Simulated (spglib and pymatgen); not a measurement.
A powder of TaSi₂ is hexagonal.

Simulated powder pattern, Co Kα, λ = 1.79026 Å (kinematic, ideal powder, no thermal factors, no anomalous dispersion; the 18 strongest lines at most, above 1 %, up to 2θ = 90°):

| 2θ (°) | I/Imax (%) |
|---|---|
| 24.96 | 16 |
| 29.62 | 100 |
| 40.77 | 45 |
| 43.95 | 11 |
| 46.95 | 73 |
| 48.39 | 25 |
| 51.21 | 27 |
| 55.20 | 4.3 |
| 55.21 | 46 |
| 67.42 | 6.5 |
| 71.97 | 9.5 |
| 71.99 | 18 |
| 73.10 | 20 |
| 78.63 | 15 |
| 82.95 | 15 |
| 82.97 | 15 |
| 89.40 | 3.7 |
| 89.40 | 13 |

Task: Assign Miller indices and find the cell.

Result: Centring P, a = b = 4.784 Å, c = 6.553 Å, α = β = 90.00°, γ = 120.00°. Lines: 24.96° (1 0 -1 0), 29.62° (1 0 -1 1), 40.77° (1 0 -1 2), 43.95° (1 1 -2 0), 46.95° (1 1 -2 1), 48.39° (0003), 51.21° (2 0 -2 0), 55.20° (1 0 -1 3), 55.21° (1 1 -2 2), 67.42° (1 1 -2 3), 71.97° (1 0 -1 4), 71.99° (2 1 -3 1), 73.10° (2 0 -2 3), 78.63° (2 1 -3 2), 82.95° (1 1 -2 4), 82.97° (3 0 -3 1), 89.40° (2 1 -3 3), 89.40° (3 0 -3 2). The structure behind the pattern has space group P6₄22 (No. 181); the lines alone need not fix it.

Coordinates from mp-11192 of the Materials Project (computed, not measured). By spglib and pymatgen, symprec 0.01 Å.
